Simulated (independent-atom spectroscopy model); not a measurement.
Simulated ion backscattering from a thin film (Rutherford cross sections with L'Ecuyer screening, mean atomic weights, no energy loss or resonances); ideal resolution, and atoms about as light as the ion give no peak. Conditions: 2 MeV ⁴He ions, scattering angle 165°.

Question: Which composition gives this spectrum?

```tsv
energy (keV)	relative intensity
732	15.8
1335	24.7
1468	36.5
1671	100.0
```

In this model the signal per atom, relative to the largest, is 0.0395 for the peak at 732, 0.247 for the peak at 1335, 0.365 for the peak at 1468, 1.00 for the peak at 1671.

A. KSrVO₄
B. K₂Sr₃V₂O₈
C. K₂Sr₂V₂O₃
D. K₂Sr₂VO₄

Answer: A. Assignments: 732 O, 1335 K, 1468 V, 1671 Sr. Intensity over signal per atom gives O 15.8/0.0395 ≈ 400, K 24.7/0.247 ≈ 100, V 36.5/0.365 ≈ 100, Sr 100.0/1.00 ≈ 100, in the ratio 4 : 1 : 1 : 1.
